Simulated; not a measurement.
CoH$_{2}$Si$_{2}$:
```yaml
crystal:
  lattice:
    - [3.96782, 0.00000, 0.00000]
    - [-1.98391, 3.43623, 0.00000]
    - [0.00000, 0.00000, 34.00000]
  atoms:
    - { symbol: H, position: [0.33333, 0.66667, 0.44167] }
    - { symbol: Si, position: [0.33333, 0.66667, 0.48616] }
    - { symbol: Co, position: [0.00000, 0.00000, 0.50000] }
    - { symbol: Si, position: [0.66667, 0.33333, 0.51384] }
    - { symbol: H, position: [0.66667, 0.33333, 0.55833] }
```
The run is spin-polarised.
The layer is periodic in x and y and isolated along z.

Relaxed with PBE.

All from DFT-PBE with PAW potentials, unless another level is named. Give the magnetic order.

ferromagnetic.

Give the net moment.

0.13 μB per atom.

Space group P-3m1 (H-capped MSi2 (111) trilayer-type). The layer was typed in or built on a layer type; whether it exists free-standing was not checked. Symmetry was held in the PBE relaxation; whether a distortion lowers the energy is not shown. The final state is ferromagnetic, chosen from 3 collinear starts compared on coarse meshes (ties went to the first, and starts can fall back to one state), not a proven ground state.

Potentials: the later of the program's two PAW sets.
